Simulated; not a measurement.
**PaH2 (ThH2-type structure)**

Method: PBE, scalar-relativistic; collinear spin; PAW, 420 eV, 12×12×12 k-mesh, Gaussian smearing of 0.05 eV; PAW files: the program's generated set soft_2.

```
CELL_PARAMETERS angstrom
-2.01562 2.01562 2.07225
2.01562 -2.01562 2.07225
2.01562 2.01562 -2.07225
ATOMIC_POSITIONS crystal
Pa 0.00000 0.00000 0.00000
H 0.75000 0.25000 0.50000
H 0.25000 0.75000 0.50000
```

This is a trial structure made by placing the elements on a prototype's sites, so it needn't be the stable form.

Magnetic state: non-magnetic, site spin moments none.

The run above is the reference. The same cell was run again with other input settings; several of them aren't fit for production, so the rows show the settings' effect and aren't properties of the material.

| keys changed | outcome | ΔE (meV/atom) | P (GPa) | gap on the mesh (eV) | cell moment (μB) | largest force component (eV/Å) | SCF iterations | rough core-seconds | new warnings |
| --- | --- | --- | --- | --- | --- | --- | --- | --- | --- |
| none (reference) | converged | 0.0 | -0.1 | metal | 0.00 | 0.000 | – | – | – |
| kpoints.mp_grid.grid: [12, 12, 12] → [6, 6, 6] | converged | 3.6 | 0.0 | metal | 0.00 | 0.000 | 15 | 4 | – |
| hamiltonian.pseudopotentials: {"kind": "nc", "accuracy": "standard"} | converged | – | -0.5 | metal | 0.00 | 0.000 | 16 | 50 | cutoff below recommended |
| crystal.symmetry: {"detect": false}; kpoints.mp_grid.shift: [0.5, 0.5, 0.5] | converged | 0.2 | -0.2 | metal | 0.00 | 0.000 | 11 | 120 | – |
| hamiltonian.hubbard: {"sites": [{"species": "Pa", "l": "f", "u_eff": 1.0}], "double_counting": "amf"}; basis.ecutwfc: 420 → "550 eV"; scf.lower_state_search: "light" | converged | – | 0.0 | metal | 0.00 | 0.000 | 26 | 40 | filled band counts differ across k points |
| basis.xc_grid: 1 | converged | 0.0 | -0.1 | metal | 0.00 | 0.000 | 10 | 12 | – |

ΔE is the energy with the smearing extrapolated to zero. It is left out where the change alters the Hamiltonian or the spin treatment. The varied runs start from atomic densities (corrected by the program's trained start where that serves), with the default search for lower states unless a row changes it.

Task: What happens with these changes: kpoints.mp_grid.grid: [12, 12, 12] → [4, 4, 4]?

Result: outcome converged, ΔE (meV/atom) 5.7, P (GPa) 0.9, gap on the mesh (eV) metal, cell moment (μB) 0.00, largest force component (eV/Å) 0.000, SCF iterations 12, rough core-seconds 2.3.

Other pseudopotential files need their own cutoff; where it is too low, pressure and moments show the cutoff and not the files.

3 further runs (cut off, refused for memory, with changed atoms or starts, or in doubt) are left out.

Of the reference: Spin–orbit coupling, which matters for such heavy elements, is left out. The run wasn't fully tested for a lower electronic state.

Hardware for the timed runs behind this: 2 threads of Arm Neoverse V2. The hosts were shared, and the program was a development build.
